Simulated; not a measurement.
CrCoPt2, a strained cell with displaced atoms

```yaml
crystal:
  lattice:
    - [3.86167, -0.03324, -0.00104]
    - [-0.03324, 3.96662, 0.01152]
    - [-0.00103, 0.01130, 3.82271]
  atoms:
    - { symbol: Co, position: [0.52077, 0.51495, 0.92136] }
    - { symbol: Pt, position: [0.03198, 0.49528, 0.51265] }
    - { symbol: Pt, position: [0.48387, 0.97418, 0.46989] }
    - { symbol: Cr, position: [0.00199, 0.00720, 0.03527] }
```

Single point with PBE, no spin polarisation. Cutoff 420 eV, PAW datasets, 5×5×5 (shifted by 0, 0, 0.5 steps) k mesh, fermi-dirac filling (width 0.1 eV).

Question: What do density and ELF say about some of the short contacts?

Answer: Co–Pt at 2.45 Å: least valence density 0.49 e/Å³ and ELF 0.27 there. Pt–Cr at 2.50 Å: least valence density 0.47 e/Å³ and ELF 0.30 there. Pt–Pt at 2.56 Å: least valence density 0.57 e/Å³ and ELF 0.34 there. These are pseudo-fields; inside the PAW spheres they differ from the all-electron ones.

Question: Is there a gap?

Answer: It is a metal, with about 8.6 states/eV a cell as the mean within 0.25 eV of the Fermi level, mostly Cr d (48 %), Co d (28 %) and Pt d (20 %).

Question: Which atom feels the largest force, and which way?

Answer: The largest is on Co1: 2.37 eV/Å, components (0.33, -0.50, 2.30). It makes 136° with the line to a nearest neighbour, Pt2 at 2.45 Å, pointing away from it.

Question: Is it stable against the elements?

Answer: 0.22 eV an atom against the elements' usual phases (free molecules for gases, crystals otherwise, with no correction for O₂ or N₂), so at this geometry it isn't bound against them. Relaxing would lower it.

Origin: a strained cell with displaced atoms, so it need not be a known compound. Caveats: no spin polarisation, so a magnetic state may lie lower; the k mesh is coarse if the cell is a metal; atoms or cell far from equilibrium.

Run time: the run behind this (4 atoms in its input) took 56 s (wall time) on 2 threads (processor not recorded). The program was a development build.
